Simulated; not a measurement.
GaAs:
```
GaAs
1.0
    0.00000     2.82963     2.82963
    2.82963     0.00000     2.82963
    2.82963     2.82963     0.00000
Ga As
1 1
Direct
  0.00000   0.00000   0.00000
  0.75000   0.75000   0.75000
```

Relaxed with PBEsol.

Task: Give the optical modes at the zone centre with their infrared activity from DFPT, PBEsol (plane waves, PAW).

Result: Transverse frequencies, without the LO–TO term; a row sums one degenerate level.

```
ω (cm⁻¹)  degeneracy  IR ((D/Å)²/amu)  activity  symmetry
--------  ----------  ---------------  --------  --------
263                3             8.59        IR        T2
```

Task: How high does the top mode go among those that the LO–TO term moves?

Result: 280 cm⁻¹ for q along x.

Space group F-43m (zinc blende). The cell was relaxed with PBEsol under the symmetry of its start; phonons on a q-mesh show no instability.

Potentials: the earlier of the program's two PAW sets. The files were generated under PBE; for other functionals the program regenerates the frozen cores, and for LDA and PBEsol the local potential too.
